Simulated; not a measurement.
hypothetical WTe$_{2}$ (rutile type, space group P4_2/mnm)

```
WTe2
1.0
    6.59630     0.00000     0.00000
    0.00000     6.59630     0.00000
    0.00000     0.00000     3.57721
W Te
2 4
Direct
  0.50000   0.50000   0.50000
  0.00000   0.00000   0.00000
  0.78498   0.78498   0.50000
  0.28498   0.71502   0.00000
  0.71502   0.28498   0.00000
  0.21502   0.21502   0.50000
```

The volume is varied about the relaxed value V₀ at fixed cell shape. The atoms relax within the cell's symmetry.

All values below come from PBEsol (plane waves to 420 eV, PAW, scalar-relativistic). k mesh 7×7×13 (Γ-centred), Fermi-Dirac smearing 0.05 eV. E stands for the smeared free energy. Compression counts positive. With the shape held, the modulus is that of even scaling; a crystal free to change shape is softer. Spin-orbit coupling is left out, though Te and W are heavy. WTe2 is run without spin polarisation. WTe2 was placed on the rutile prototype; in this space group it isn't among the measured cells at hand, so it is a hypothetical phase, unless it forms under other conditions; the measured ambient cells at hand have space group No. 31. WTe2 was relaxed with its symmetry unable to fall. The zero of ΔE is the relaxed starting cell.

The scan covers V/V₀ from 0.940 to 1.060 in 9 points.

Question: What bulk modulus at fixed cell shape B₀ follows from a third-order Birch-Murnaghan fit?

Answer: 99.7 GPa.

Question: What is the fitted pressure derivative B₀′?

Answer: 5.1.

(A scan under strain: stresses follow from slopes of the energy per volume, elastic moduli from its curvatures.)
